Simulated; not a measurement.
Te:
```yaml
crystal:
  lattice:
    - [4.20040, 0.00000, 0.00000]
    - [0.00000, 5.56418, 0.00000]
    - [0.00000, 0.00000, 30.00000]
  atoms:
    - { symbol: Te, position: [0.00000, 0.00000, 0.50000] }
    - { symbol: Te, position: [0.50000, 0.34153, 0.53494] }
    - { symbol: Te, position: [0.50000, 0.65847, 0.46506] }
```
Free-standing layer in the xy plane with vacuum along z and no interaction between images.

Relaxed with r²SCAN+D4. Special points in fractions of this cell's reciprocal vectors: Γ (0.000, 0.000, 0.000); X (0.500, 0.000, 0.000); S (0.500, 0.500, 0.000); Y (0.000, 0.500, 0.000).

List the band energies nearest the valence-band maximum at these points for the unnamed program at the r²SCAN+D4 with spin–orbit coupling level (PAW).

In eV from the valence-band maximum; about four levels below and three above (degenerate sets whole), none deeper than 8.9 eV; points with the same levels are listed once.

```
k                    below                above
-  -----------------------  -------------------
Γ    -0.61 -0.61 0.00 0.00  1.15 1.15 1.78 1.78
X  -2.09 -2.09 -1.34 -1.34  1.68 1.68 2.25 2.25
S  -1.02 -1.02 -0.45 -0.45  1.71 1.71 2.03 2.03
Y  -1.47 -1.47 -0.77 -0.77  1.42 1.42 1.56 1.56
```

Space group P2/m (β-tellurene-type). The layer was typed in or built on a layer type; whether it exists free-standing was not checked. The cell was relaxed with r²SCAN+D4 under the symmetry of its start; whether a distortion lowers the energy is not shown.

Potentials: the later of the program's two PAW sets.
